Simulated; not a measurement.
MgTe2 in space group Pa-3 (No. 205; Mg on 4a, Te on 8c) under volume change, plane-wave PAW LDA, atoms relaxed at each volume in a fixed cubic cell.

```json
[
 {"V (Å³/atom)": "25.231", "E − E(relaxed) (meV/atom)": "___", "P (GPa)": "___", "gap on the k-mesh (eV)": "___"},
 {"V (Å³/atom)": "26.062", "E − E(relaxed) (meV/atom)": "15.9", "P (GPa)": "3.24", "gap on the k-mesh (eV)": "0.78"},
 {"V (Å³/atom)": "26.894", "E − E(relaxed) (meV/atom)": "3.7", "P (GPa)": "1.49", "gap on the k-mesh (eV)": "0.86"},
 {"V (Å³/atom)": "27.726", "E − E(relaxed) (meV/atom)": "0.0", "P (GPa)": "0.00", "gap on the k-mesh (eV)": "0.94"},
 {"V (Å³/atom)": "28.558", "E − E(relaxed) (meV/atom)": "3.4", "P (GPa)": "-1.26", "gap on the k-mesh (eV)": "1.01"},
 {"V (Å³/atom)": "29.390", "E − E(relaxed) (meV/atom)": "___", "P (GPa)": "___", "gap on the k-mesh (eV)": "___"},
 {"V (Å³/atom)": "30.221", "E − E(relaxed) (meV/atom)": "27.2", "P (GPa)": "-3.22", "gap on the k-mesh (eV)": "1.13"}
]
```

Problem. What belongs in the gaps?

Solution. 
- 29.390, E − E(relaxed) (meV/atom): 12.7
- 29.390, P (GPa): -2.32
- 29.390, gap on the k-mesh (eV): 1.07
- 25.231, E − E(relaxed) (meV/atom): 37.9
- 25.231, P (GPa): 5.31
- 25.231, gap on the k-mesh (eV): 0.68

Problem. What does a third-order Birch–Murnaghan fit give for V₀, B₀ and B′?

Solution. V₀ = 27.73 Å³/atom, B₀ = 45.4 GPa, B′ = 4.5.

Problem. How does the gap respond to pressure near equilibrium?

Solution. dE_g/d ln V ≈ 2.4 eV, so dE_g/dP = −(dE_g/d ln V)/B₀ ≈ -54 meV/GPa (for the gap sampled on this mesh).

The first step of the workflow began from a Materials Project structure, measured or hypothetical; the Crystallography Open Database files this formula in space group No. 205, but the cells were not matched. Its standing as an ambient phase is unchecked. Symmetry was held in the LDA relaxation; whether a distortion lowers the energy is not shown. Scalar-relativistic: spin–orbit coupling is off unless named, which matters more the heavier the elements.

Potentials: the later of the program's two PAW sets.
